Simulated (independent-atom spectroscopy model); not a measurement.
Model calculation of the angle-resolved photoelectron peak ratio of a uniform film on a substrate, with effective attenuation lengths from TPP-2M inelastic mean free paths (nominal band gaps) corrected for elastic scattering by the single-scattering albedo, Dirac-Hartree-Slater cross sections, magic-angle geometry in the dipole approximation. Angles are from the surface normal. Film CeO₂ (6.55 g/cm³) on Si (2.33 g/cm³), photon energy 5414.7 eV, peaks Ce 3p3/2 (film) and Si 1s (substrate).

Attenuation lengths: 5.11 nm for the film peak in the film, 4.41 nm for the substrate peak in the film and 6.42 nm in the substrate.

Q: The model is R = R∞·[1 − exp(−d/(L_f cos θ))]/exp(−d/(L_s cos θ)), with L_f and L_s the lengths of the film and substrate peaks in the film, and R∞ = 0.5902 the ratio of the two bulk signals. How thick is the film?

```csv
emission angle (°),film/substrate ratio
0,0.211
10,0.215
20,0.227
30,0.251
40,0.293
45,0.324
50,0.367
55,0.428
```

A: d = 1.5 nm. At normal emission 1 − exp(−d/L_f) = 0.254 and exp(−d/L_s) = 0.712, which gives R ≈ 0.211.
